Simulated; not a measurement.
InGaP2:
```
InGaP2
1.0
    2.02674     1.17014     6.64481
   -2.02674     1.17014     6.64481
    0.00000    -2.34027     6.64481
In Ga P
1 1 2
Cartesian
  0.00000   0.00000   9.95700
  0.00000   0.00000  19.93011
  0.00000   0.00000  17.55229
  0.00000   0.00000   7.38056
```

Relaxed with PBE. Independent-particle spectrum: no excitons, no local fields, no scissors shift; 0.1 eV broadening; ε₁ of the summed bands alone.

Q: Tabulate the dielectric function from plane-wave PAW PBE.

A: 

```csv
E (eV),ε₁ xx,ε₂ xx,ε₁ zz,ε₂ zz
0.0,11.93,0.00,11.90,0.00
0.5,12.71,0.22,12.33,0.01
1.0,12.51,1.24,13.11,1.24
1.5,13.77,1.25,13.84,1.62
2.0,17.71,3.65,16.80,3.10
2.5,12.42,10.09,14.03,12.58
3.0,12.11,9.54,12.09,9.84
3.5,13.60,10.07,12.93,11.41
4.0,11.02,22.83,12.41,21.45
4.5,-3.29,19.78,-4.76,19.51
5.0,-4.55,11.38,-6.12,10.55
5.5,-2.47,10.63,-1.44,10.12
6.0,-5.89,8.00,-5.75,7.70
6.5,-5.12,5.20,-5.09,5.07
7.0,-4.20,3.82,-4.21,3.83
7.5,-3.42,3.03,-3.52,2.94
8.0,-2.90,2.43,-2.83,2.32
8.5,-2.66,2.22,-2.61,2.16
9.0,-2.32,1.59,-2.21,1.59
9.5,-1.84,1.43,-1.92,1.52
10.0,-1.73,1.13,-1.74,1.10
10.5,-1.47,0.92,-1.50,0.92
11.0,-1.22,0.71,-1.19,0.71
11.5,-0.99,0.61,-0.99,0.59
12.0,-0.79,0.49,-0.79,0.49
```

Q: From ε at 2.0 eV (xx: 17.71 + 3.65i), find n, k, the normal reflectivity and the absorption coefficient.

A: n = 4.23, k = 0.431, R = 39 %, α = 2kE/ħc = 87000 cm⁻¹.

With all bands, ε∞ without local fields is 12.0 (xx = yy), 12.0 (zz).

Space group R3m. The first step of the workflow began from a Materials Project structure, measured or hypothetical; the Crystallography Open Database copy checked does not list it. With In and Ga taken as one species the cell has the higher symmetry F-43m, so it may be an ordered model of a mixed-site phase. Its standing as an ambient phase is unchecked. Symmetry was held in the PBE relaxation; of distortions, only those at the zone centre were tested. Spin–orbit coupling is left out wherever it is not named.

Potentials: the later of the program's two PAW sets.
